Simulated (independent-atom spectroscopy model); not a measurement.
# Photoelectron survey of Ta

Material: Ta, density 16.65 g/cm³ (nominal value). Simulated survey. Each area is atoms × Dirac-Hartree-Slater cross section × dipole angular factor (unpolarised light) × TPP-2M mean free path, with flat transmission and tabulated elemental binding energies, so there are no chemical shifts. The TPP-2M gap parameter is set to 0, which shortens the paths if the solid is an insulator. At this photon energy non-dipole terms are ignored and TPP-2M is extrapolated. Listed are full shells bound by more than 14 eV, with kinetic energy above 150 eV and area above 1 % of the strongest (a doublet is listed only if both partners pass the cuts on binding and kinetic energy, and then whole if its stronger partner passes 1 %); Auger lines and the 2s levels of N, O and F are left out, and shallow levels are bands in real solids.

Input settings:

```yaml
task: "xps"
elements: ["Ta"]
counts: [1]
density: 16.65   # g/cm^3
photon_energy: 9251.7   # eV
source_analyser_angle: 45   # deg
valence_electrons: 5
tpp_gap_parameter: 0.0   # eV
```

Conditions: photon energy 9251.7 eV, 45° between source and analyser.

```csv
binding energy (eV),assignment,relative intensity
21.6,Ta 4f7/2,1.0
23.5,Ta 4f5/2,0.85
32.7,Ta 5p3/2,3.9
42.2,Ta 5p1/2,2.5
69.7,Ta 5s,2.7
226.4,Ta 4d5/2,15.7
237.9,Ta 4d3/2,11.7
400.9,Ta 4p3/2,26.6
463.4,Ta 4p1/2,16.2
563.4,Ta 4s,14.4
1735.0,Ta 3d5/2,68.7
1793.0,Ta 3d3/2,50.9
2194.0,Ta 3p3/2,100.0
2469.0,Ta 3p1/2,57.6
2708.0,Ta 3s,44.1
```
